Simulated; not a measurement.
TePt:
```
CELL_PARAMETERS angstrom
      3.39187     0.00000     0.00000
      0.00000     3.39187     0.00000
      0.00000     0.00000     3.39187
ATOMIC_POSITIONS crystal
  Pt 0.00000 0.00000 0.00000
  Te 0.50000 0.50000 0.50000
```

Relaxed with PBEsol. Special points in fractions of this cell's reciprocal vectors: Γ (0.000, 0.000, 0.000); X (0.000, 0.500, 0.000); M (0.500, 0.500, 0.000); R (0.500, 0.500, 0.500).

Problem. List the band energies nearest the Fermi level at these points for the unnamed program at the PBEsol level (PAW).

Solution. In eV from the Fermi level; about four levels below and three above (degenerate sets whole), none deeper than 8.9 eV; points with the same levels are listed once.

| k | below | above |
|---|---|---|
| Γ | -2.61 -2.61 -2.61 -1.37 -1.37 -1.37 | 0.68 7.00 7.00 |
| X | -4.38 -4.38 -4.18 -2.55 -1.68 | 2.68 2.68 4.78 |
| M | -3.32 -3.32 -1.95 -1.71 -0.39 | 0.93 8.07 8.07 |
| R | -7.01 -7.01 -7.01 -1.66 -1.66 | 0.93 0.93 0.93 |

Space group Pm-3m (CsCl type). The start of the workflow was typed in or built on a structure type; neither database checked (COD, Materials Project) lists it. COD files the formula under space group No. 166, 194. Whether it is the stable phase at ambient conditions was not checked. Symmetry was held in the PBEsol relaxation; whether a distortion lowers the energy is not shown. No spin polarisation was allowed. Spin–orbit coupling is left out wherever it is not named.

Potentials: the earlier of the program's two PAW sets. The files were generated under PBE; for other functionals the program regenerates the frozen cores, and for LDA and PBEsol the local potential too.
